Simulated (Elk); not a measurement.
## Ta (fcc type) with the speed of light scaled

```xyz
1
Lattice="0.0000 2.0508 2.0508 2.0508 0.0000 2.0508 2.0508 2.0508 0.0000" Properties=species:S:1:pos:R:3 pbc="T T T"
Ta    0.0000    0.0000    0.0000
```

The cell is a prototype at a set volume, not relaxed; it needn't be the stable phase.

All numbers are LDA results (with spin–orbit coupling) from Elk 11.2.3 (with local patches), with a Γ-centred 16×16×16 k mesh, Fermi–Dirac smearing of 0.082 eV, R·Kmax = 7.5, lmax = 8, sphere radii Ta 2.53 bohr, no spin polarisation. Methods: all-electron APW+lo with Dirac cores.

Elk adds spin–orbit coupling in a second variation, which leaves splittings of heavy p states low (gaps of thallium halides came out 0.2 eV above those of Dirac's equation). Elk's basis wasn't converged run by run.

The speed of light is multiplied by the factor in the first column at a fixed cell: 100 is the non-relativistic limit, and factors under 1 make relativity stronger than in nature. Core levels are depths below the Fermi level (valence top where gapped); d and s states are counted within 12 eV under the Fermi level. The bcc partner has the same volume and radius and a 17×17×17 mesh; energies are extrapolated to zero smearing.

```
c/c0  N(EF), interpolated DOS (states/eV/atom)  Ta 4s (eV)  Ta 4p splitting (eV)  centre of filled d (eV)  filled s in the sphere (e)  E(fcc) − E(bcc) (meV/atom)  sphere electrons − Z, Ta
   1                                      1.28       532.7                 63.13                    -2.00                           ?                       289.0                    -1.917
1.15                                      1.29       508.9                 44.99                    -2.02                           ?                       329.8                    -1.902
 100                                      1.59       447.8                  0.01                    -2.04                        0.30                       446.8                    -1.840
```

Give the missing entry: row "1.15", column "filled s in the sphere (e)".

0.38.

Fill in "filled s in the sphere (e)" for the row "1".

0.41.

One more run gave N(EF), interpolated DOS (states/eV/atom) = 1.48, Ta 4s (eV) = 466.2, Ta 4p splitting (eV) = 13.28, centre of filled d (eV) = -2.04, filled s in the sphere (e) = 0.32, E(fcc) − E(bcc) (meV/atom) = 413.2, sphere electrons − Z, Ta = -1.864. By which factor was the speed of light scaled?

2. The s level of the table deepens steadily as c falls, which places it among the rows.

How does the Ta 4p splitting scale with c?

From c/c0 = 1 to 1.15 it falls from 63.13 to 44.99 eV, a power of c^-2.42. First-order theory gives c^−2; the excess comes from higher orders in (Z/c)², which pull the p1/2 state in.

Cost: 8 timed runs behind this took 3.2 to 4.4 min of wall time each (median 3.7 min), on one thread of Intel Xeon Platinum 8488C (Sapphire Rapids). Launch command: `OMP_NUM_THREADS=1 elk`. The hosts were shared, so the times are rough.
